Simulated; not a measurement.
Relaxed-ion elastic tensor of YbSb (rock salt, Fm-3m) in GPa (Voigt order), DFT-PBEsol with PAW potentials; density 8.57 g/cm³, 28.55 Å³ per atom.

```json
[
 {"": "1", "1": "127", "2": "10.9", "3": "10.9", "4": "0.0", "5": "0.0", "6": "0.0"},
 {"": "2", "1": "10.9", "2": "127", "3": "10.9", "4": "0.0", "5": "0.0", "6": "0.0"},
 {"": "3", "1": "10.9", "2": "10.9", "3": "127", "4": "0.0", "5": "0.0", "6": "0.0"},
 {"": "4", "1": "0.0", "2": "0.0", "3": "0.0", "4": "2.6", "5": "0.0", "6": "0.0"},
 {"": "5", "1": "0.0", "2": "0.0", "3": "0.0", "4": "0.0", "5": "2.6", "6": "0.0"},
 {"": "6", "1": "0.0", "2": "0.0", "3": "0.0", "4": "0.0", "5": "0.0", "6": "2.6"}
]
```

Q: Is the crystal mechanically stable?

A: At this level yes, but barely: the smallest eigenvalue of C is 2.6 GPa. It is the shear constant C44, computed for a state without 4f moments, so it doesn't settle the matter for real YbSb.

Q: Work out the Voigt and Reuss bounds. Is their mean of use?

A: K_V = 49.7, K_R = 49.7; G_V = 24.8, G_R = 4.1 GPa. The bounds lie so far apart that a Hill average or a Debye temperature from it would say little.

The workflow started from an entry of the Crystallography Open Database (COD). Whether it is the stable phase at ambient conditions was not checked. The PBEsol relaxation kept the symmetry of its start; its stability against distortions is not shown here. The workflow began spin-polarised and lost its moments, whereas Yb³⁺ in real YbSb has an open 4f shell with local moments. The 4f shell is in the valence. No Hubbard U is applied. As this level gives no gap, shear constants depend on the k-mesh and smearing (Fermi–Dirac, 0.1 eV here). Spin–orbit coupling is left out wherever it is not named.

Potentials: the later of the program's two PAW sets.
